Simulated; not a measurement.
The relaxed structure here is a generated cell of Pd: the first start was made by placing the elements on the sites of a structure type, and the end was not matched to a known phase here, so it may be hypothetical. Known forms of Pd include space group No. 225.

A relaxed structure of Pd. Space group I4/mmm (No. 139), AFLOW prototype A_tI2_139_a (A_a). Calculation: PBE (plane waves to 420 eV, PAW, scalar-relativistic).

Space group I4/mmm (No. 139); a = b = 3.2784 Å, c = 2.8766 Å, α = β = γ = 90.00°

| atom | site | symmetry | x | y | z |
|---|---|---|---|---|---|
| Pd | 2a | 4/mmm | 0.0000 | 0.0000 | 0.0000 |
(The calculation used a cell of 1 atom; values per cell refer to that cell.)

| Quantity | Result |
|---|---|
| Volume per atom | 15.46 Å³ |
| Density | 11.43 g/cm³ |
| Band gap | zero (metallic) |
| Density of states at the Fermi level | about 1.6 states/eV/atom (0.05 eV Fermi–Dirac broadening, 21×21×21 k-mesh) |
| Shortest distances | Pd–Pd 2.73 Å |
| k-mesh | 21×21×21 |

No spin polarisation in the result.

The run could not lose the symmetry of its start, so the end can be a saddle point.
